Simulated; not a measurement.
**Property card for HgO**

HgO:
```xyz
6
Lattice="3.5214 0.0000 0.0000 -1.7607 3.0496 0.0000 0.0000 0.0000 8.6174" Properties=species:S:1:pos:R:3 pbc="T T T"
Hg     0.4332     0.7503     4.3087
Hg     2.6550     0.0000     7.1811
Hg    -1.3275     2.2993     1.4362
O      0.9416     1.6309     0.0000
O      1.6383     0.0000     2.8725
O     -0.8191     1.4188     5.7449
```

Space group P3_121 (No. 152); conventional cell a = b = 3.5214 Å, c = 8.6174 Å, α = β = 90.00°, γ = 120.00°.

Method: plane-wave PAW LDA. Structure relaxed to zero pressure with the same functional. Other levels are named where they apply.

Cell and energy:

| Item | Result |
|---|---|
| Volume per atom | 15.42 Å³ |
| Density | 11.66 g/cm³ |
| Formation energy from the elements (no fitted shifts) | -0.36 eV/atom |

Electronic structure:

| Property | Result |
|---|---|
| Band gap | 1.33 eV (indirect) |
| Valence-band maximum | off the standard path, at k = (0.000, 0.208, -0.391) in fractions of the reciprocal vectors |
| Conduction-band minimum | on the K–Γ line, 87 % of the way from K (6 equivalent valleys) |
| Smallest direct gap on the standard path | 1.50 eV |

Mechanics:

| Item | Result |
|---|---|
| Bulk modulus (Birch–Murnaghan fit) | 48.6 GPa |
| Pressure derivative B′ | 8.1 |
| Elastic constants (relaxed ions, GPa) | C11 = 67.5, C12 = 33.8, C13 = 39.5, C14 = 4.5, C33 = 78.5, C44 = 15.3 |
| Mechanical stability | stable (all eigenvalues of C positive) |
| Hill bulk and shear moduli | 48.5 and 15.7 GPa |
| Young's modulus | 42.4 GPa |
| Poisson's ratio | 0.35 |
| Debye temperature from the elastic constants | 156 K |
| Piezoelectric stress constants (proper, relaxed ions, C/m²) | e11 = -0.03, e12 = e26 = 0.03, e14 = 0.06, e25 = -0.06 |

Dielectric response:

| Quantity | Result |
|---|---|
| Electronic dielectric constant ε∞ (DFPT) | 6.01 (xx = yy), 7.21 (zz) |
| Static dielectric constant ε0 (ions relaxed, cell fixed) | 11.6 (xx = yy), 14.5 (zz) |
| Born charges (a third of the trace) | Hg +1.98, O -1.98 e |

Phonons:

| Quantity | Value |
|---|---|
| Highest zone-centre frequency (without LO–TO term) | 72.8 meV |
| Zone-centre stability | no imaginary mode at Γ |
| Dynamical stability on the path | stable (no imaginary branch) |
| Zero-point energy | 43.7 meV/atom |
| Vibrational entropy at 300 K | 35.5 J/(K·mol of atoms) |

The workflow started from a Materials Project entry (that database holds measured and hypothetical structures alike); the Crystallography Open Database copy checked does not list it. COD files the formula under space group No. 44, 62. Whether it is the stable phase at ambient conditions was not checked. The cell was relaxed with LDA under the symmetry of its start. A crystal of weakly bound chains computed without a dispersion correction: the cell and the soft elastic constants depend strongly on that. Signs of piezoelectric constants follow the polarity of the cell as given. The references are the lowest solids computed at this level, not always the standard phases (solids in place of the gases). Scalar-relativistic: spin–orbit coupling is off unless named, which matters more the heavier the elements.

Potentials: the later of the program's two PAW sets.
